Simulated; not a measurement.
MgCdS₂ as one 4-atom ordering (P4/mmm) on the rocksalt lattice was put through the program (plane waves). Cell and atoms come from a relaxation with r2SCAN.

The cell:
```xyz
4
Lattice="3.7830 0.0000 0.0000 0.0000 3.7830 0.0000 0.0000 0.0000 5.3524" Properties=species:S:1:pos:R:3 pbc="T T T"
Mg    0.0000    0.0000    0.0000
S     0.0000    0.0000    2.6762
Cd    1.8915    1.8915    2.6762
S     1.8915    1.8915    0.0000
```

The output, standing remarks left out:
```
Crystal: 4 atoms, lattice volume = 76.600 Å³
Basis set: ecut = 420 eV, 1465 PW (Γ)
Bands: 26, of which v1, the nominal top of the filled ones, is band 21 counted from 1 (20 counted from 0)
Symmetry: 16 space group operations
Space group: P4/mmm (ITA 123)
k-points: 12 of 32
Exchange kernel: α = 0.2500, screened, ω = 0.2079 Å⁻¹, Wigner–Seitz truncation, v(0) = 996.2728 eV·Å³, q-mesh 4×4×2
hybrid outer 1: dexx = +1.219e-2 eV, tail = 5.75e-5 eV
hybrid outer 2: dexx = +3.066e-7 eV, tail = 1.05e-7 eV, Δε = 3.92e-3 eV
hybrid SCF converged: 2 outer / 9 inner (+5 warm-up)
Free energy (F): -11991.546662 eV
Fermi energy:    7.871194 eV
--- Per-component energies (eV) ---
  E_band       = -890.719503
  E_kinetic    = 797.516207
  E_local      = -5433.036140
  E_nonlocal   = 186.511247
  E_hartree    = 2343.446376
  E_xc         = -321.893464
  E_vxc        = -347.831091
  E_exx        = -162.617746
  E_paw        = -5500.823003
  E_vpaw       = -455.539742
  E_ewald      = -3899.826566
  E_core_change = -0.823583
--- G₀W₀: contour deformation, 7 samples at zero and on the imaginary axis and 1 off it, 32 q-points, 288 empty bands' worth ---
    ik  band        ε_KS         Σx   Σc(E_QP)       V_xc       Z   E_QP_lin       E_QP  E_QP is
     0    20      7.0609   -18.2445     1.9703   -15.9463  0.7808     6.7317     6.7330  root
     0    21      7.0609   -18.2445     1.9703   -15.9463  0.7808     6.7317     6.7330  root
     0    22      9.5578    -9.2371    -3.8217   -13.1526  0.8182     9.6516     9.6515  root
     0    23     11.1300    -7.5488    -3.9318   -11.6095  0.8168    11.2590    11.2588  root
     1    20      6.3451   -18.2199     2.1848   -15.6382  0.7803     5.9462     5.9482  root
     1    21      6.3451   -18.2199     2.1848   -15.6382  0.7803     5.9462     5.9482  root
     1    22     12.2823    -9.8434    -4.1700   -14.1288  0.8010    12.3979    12.3977  root
     1    23     12.8789    -7.0007    -4.1252   -11.2891  0.8110    13.0424    13.0420  root
     4    20      6.5242   -17.8307     2.0836   -15.3424  0.7815     6.1174     6.1195  root
     4    21      7.7506   -20.6005     1.9952   -18.3928  0.7858     7.5376     7.5381  root
     4    22     13.5579    -6.3534    -4.2366   -10.6336  0.8121    13.6014    13.6014  root
     4    23     13.6498    -6.6148    -4.2963   -11.0220  0.8062    13.7608    13.7606  root
     5    20      7.7872   -20.6848     2.0057   -18.4674  0.7857     7.5749     7.5754  root
     5    21      7.8712   -20.8273     1.9369   -18.6635  0.7869     7.6438     7.6444  root
     5    22     12.3647    -6.3454    -3.9765   -10.3581  0.8193    12.4009    12.4009  root
     5    23     12.4588    -6.0051    -3.9909   -10.0558  0.8196    12.5185    12.5185  root
     7    20      6.5412   -17.8356     2.1142   -15.3382  0.7797     6.1562     6.1581  root
     7    21      7.7431   -20.5476     1.9408   -18.3781  0.7866     7.5139     7.5145  root
     7    22     13.4776    -6.9097    -4.3056   -11.2890  0.8089    13.5514    13.5513  root
     7    23     13.7059    -5.9397    -4.2168   -10.2474  0.8133    13.7969    13.7967  root
    10    20      5.4119   -17.5101     2.3329   -14.8394  0.7684     5.0723     5.0741  root
    10    21      5.4718   -17.5352     2.4494   -14.7240  0.7693     5.1079     5.1100  root
    10    22      9.0976    -9.2622    -3.7603   -13.1197  0.8194     9.1947     9.1947  root
    10    23     10.7634    -6.3148    -3.7363   -10.2216  0.8216    10.9342    10.9338  root
    11    20      4.7365   -18.1571     2.1341   -15.7594  0.7675     4.4718     4.4730  root
    11    21      4.8567   -16.6886     2.4355   -13.9093  0.7648     4.5108     4.5129  root
    11    22     12.6231   -11.2387    -4.1080   -15.4954  0.7888    12.7723    12.7719  root
    11    23     13.1876    -7.4205    -4.0526   -11.6769  0.8069    13.3918    13.3914  root
```

The points are ik 0 = (0, 0, 0) (Γ), ik 1 = (0, 0, -1/2), ik 4 = (0, -1/2, 0), ik 5 = (0, -1/2, -1/2), ik 7 = (1/4, 1/4, -1/2), ik 10 = (-1/2, -1/2, 0), ik 11 = (-1/2, -1/2, -1/2); band 21 is the last filled one.

Question: Which of these blocks stood in the input: relax, gw, phonons, dielectric, magnetization (spin_orbit)?

Answer: gw. The quasiparticle table needs the gw block.

Question: Which k mesh was typed?

Answer: 4×4×2, Γ-centred.

Question: How were the bands filled?

Answer: Fixed occupations.

Question: Which functional?

Answer: HSE06. The exchange loop and the term E_exx show exact exchange. The lines shown narrow the functional down without fixing it; this is the one that was run.

Run as `dft run input.yaml --threads 2 --pin off --max-ram 3686MiB --backend cpu --events-out ev --progress --plain --runs-dir out`. It took 2.8 min on 2 threads of Arm Neoverse V2 (shared host); peak host memory 1.2 GiB.

The structure was generated, not taken from experiment, and needn't be the ground state; spin polarisation is off.
